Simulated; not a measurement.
SnC:
```xyz
4
Lattice="3.5533 0.0000 0.0000 -1.7767 3.0773 0.0000 0.0000 0.0000 5.8179" Properties=species:S:1:pos:R:3 pbc="T T T"
Sn     0.0000     2.0515     0.0015
C      1.7767     1.0258     0.7258
Sn     1.7767     1.0258     2.9104
C      0.0000     2.0515     3.6347
```

x, y and z are the axes in which the lattice vectors are written.

Task: Give the proper piezoelectric stress tensor with relaxed ions from the unnamed program at the PBEsol level (PAW).

Result: In C/m², rows x, y, z, Voigt columns; mesh uncertainty up to 0.01.
```
 0.00   0.00   0.00   0.00   0.19   0.00
 0.00   0.00   0.00   0.19   0.00   0.00
 0.30   0.30  -0.45   0.00   0.00   0.00
```

The elastic tensor of the same run (GPa):

```
 268  83.4  54.7   0.0   0.0   0.0
83.4   268  54.7   0.0   0.0   0.0
54.7  54.7   298   0.0   0.0   0.0
 0.0   0.0   0.0  74.8   0.0   0.0
 0.0   0.0   0.0   0.0  74.8   0.0
 0.0   0.0   0.0   0.0   0.0  92.3
```

Task: Convert to strain constants d = e·S.

Result: In pC/N:
```
 0.0   0.0   0.0   0.0   2.5   0.0
 0.0   0.0   0.0   2.5   0.0   0.0
 1.1   1.1  -1.9   0.0   0.0   0.0
```

Space group P6_3mc (wurtzite). The start of the workflow was typed in or built on a structure type; neither database checked (COD, Materials Project) lists it. Its standing as an ambient phase is unchecked. Symmetry was held in the PBEsol relaxation; of distortions, only those at the zone centre were tested. Its formation energy is positive at this level, so the cell may be metastable or incomplete. Spin–orbit coupling is left out wherever it is not named.

Potentials: the earlier of the program's two PAW sets. The files were generated under PBE; for other functionals the program regenerates the frozen cores, and for LDA and PBEsol the local potential too.
